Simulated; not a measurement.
HgI2:
```
CELL_PARAMETERS angstrom
      4.51276     0.00000     0.00000
      0.00000     4.51276     0.00000
      0.00000     0.00000    14.03198
ATOMIC_POSITIONS crystal
  Hg 0.50000 0.50000 0.00000
  Hg 0.00000 0.00000 0.50000
  I  0.50000 0.00000 0.12563
  I  0.50000 0.00000 0.62563
  I  0.00000 0.50000 0.37437
  I  0.00000 0.50000 0.87437
```

Relaxed with PBE. Special points in fractions of this cell's reciprocal vectors: Γ (0.000, 0.000, 0.000); X (0.000, 0.500, 0.000); M (0.500, 0.500, 0.000); Z (0.000, 0.000, 0.500); R (0.000, 0.500, 0.500); A (0.500, 0.500, 0.500).

Problem. List the band energies nearest the valence-band maximum at these points for PBE (plane waves, PAW).

Solution. In eV from the valence-band maximum; about four levels below and three above (degenerate sets whole), none deeper than 8.9 eV; points with the same levels are listed once.

| k | below | above |
|---|---|---|
| Γ | -0.21 -0.21 0.00 0.00 | 1.36 2.19 4.29 |
| X | -0.65 -0.65 -0.16 -0.16 | 2.04 2.04 5.69 5.69 |
| M | -1.18 -1.18 -1.02 -1.02 | 2.57 2.57 4.63 4.63 |
| Z | -0.13 -0.13 -0.06 -0.06 | 1.81 1.81 4.31 4.31 |
| R | -0.65 -0.65 -0.16 -0.16 | 2.08 2.08 5.52 5.52 |
| A | -1.15 -1.15 -1.05 -1.05 | 2.58 2.58 4.98 4.98 4.98 4.98 |

Space group P4_2/nmc. The workflow started from an entry of the Crystallography Open Database (COD), which files this formula under 4 space groups. Whether it is the stable phase at ambient conditions was not checked. The PBE relaxation kept the symmetry of its start; its stability against distortions is not shown here. The volume lies over 15 % above that of the usual cell of this phase: another minimum, or an error of the functional. A crystal of weakly bound layers computed without a dispersion correction: the cell and the soft elastic constants depend strongly on that. Scalar-relativistic: spin–orbit coupling is off unless named, which matters more the heavier the elements.

Potentials: the later of the program's two PAW sets.
